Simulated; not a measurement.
Q: Each is relaxed and computed with plane-wave PAW r²SCAN. Which is the only metal?
A) CuTe2I, P2_1/c (Cu on 4e, Te on 4e, Te on 4e, I on 4e)
B) GeTePt, P2_13 (Ge on 4a, Te on 4a, Pt on 4a)
C) HfCuGe, I4/mmm (Hf on 4e, Cu on 4c, Ge on 4e)
D) K2NaCuF6, Fm-3m (K on 8c, Na on 4b, Cu on 4a, F on 24e)

A: C, HfCuGe, I4/mmm (Hf on 4e, Cu on 4c, Ge on 4e). HfCuGe: metal; K2NaCuF6: gap 2.03 eV; GeTePt: gap 0.37 eV (indirect); CuTe2I: gap 0.95 eV (indirect). Spin orders computed, not proven ground states: K2NaCuF6, Fm-3m (K on 8c, Na on 4b, Cu on 4a, F on 24e) ferromagnetic. Standing as an ambient phase not checked: HfCuGe, I4/mmm (Hf on 4e, Cu on 4c, Ge on 4e); K2NaCuF6, Fm-3m (K on 8c, Na on 4b, Cu on 4a, F on 24e); GeTePt, P2_13 (Ge on 4a, Te on 4a, Pt on 4a); CuTe2I, P2_1/c (Cu on 4e, Te on 4e, Te on 4e, I on 4e). Weakly bound layers, chains or molecules computed without a dispersion correction, so cells and soft constants are ill determined: CuTe2I, P2_1/c (Cu on 4e, Te on 4e, Te on 4e, I on 4e). All cells were relaxed under the symmetry of their starts (and spin orders); stability against distortions was not tested throughout. Rows with no word on spin ran without spin polarisation. No Hubbard U is applied. Scalar-relativistic: spin–orbit coupling is off unless named, which matters more the heavier the elements.

Potentials: the later of the program's two PAW sets.
